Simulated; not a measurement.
BeS:
```yaml
crystal:
  lattice:
    - [0.00000, 2.29478, 2.29478]
    - [2.29478, 0.00000, 2.29478]
    - [2.29478, 2.29478, 0.00000]
  atoms:
    - { symbol: S, position: [0.00000, 0.00000, 0.00000] }
    - { symbol: Be, position: [0.50000, 0.50000, 0.50000] }
```

Cartesian axes are those of the cell as given.

### Question
Give the high-frequency dielectric tensor and the Born effective charge tensors of the independent atoms from DFPT, the unnamed program at the PBEsol level (PAW).

### Answer

ε∞:
```
9.20  0.00  0.00
0.00  9.20  0.00
0.00  0.00  9.20
```
Z* of atom 1 (S), rows: field, columns: displacement, in e:
```
-2.84   0.00   0.00
 0.00  -2.84   0.00
 0.00   0.00  -2.84
```
Z* of atom 2 (Be), rows: field, columns: displacement, in e:
```
2.84  0.00  0.00
0.00  2.84  0.00
0.00  0.00  2.84
```

Space group Fm-3m (rock salt). The start of the workflow was typed in or built on a structure type; neither database checked (COD, Materials Project) lists it. COD files the formula under space group No. 216. Whether it is the stable phase at ambient conditions was not checked. Symmetry was held in the PBEsol relaxation. At this level the phase is dynamically unstable (imaginary phonons).

Potentials: the earlier of the program's two PAW sets. The files were generated under PBE; for other functionals the program regenerates the frozen cores, and for LDA and PBEsol the local potential too.
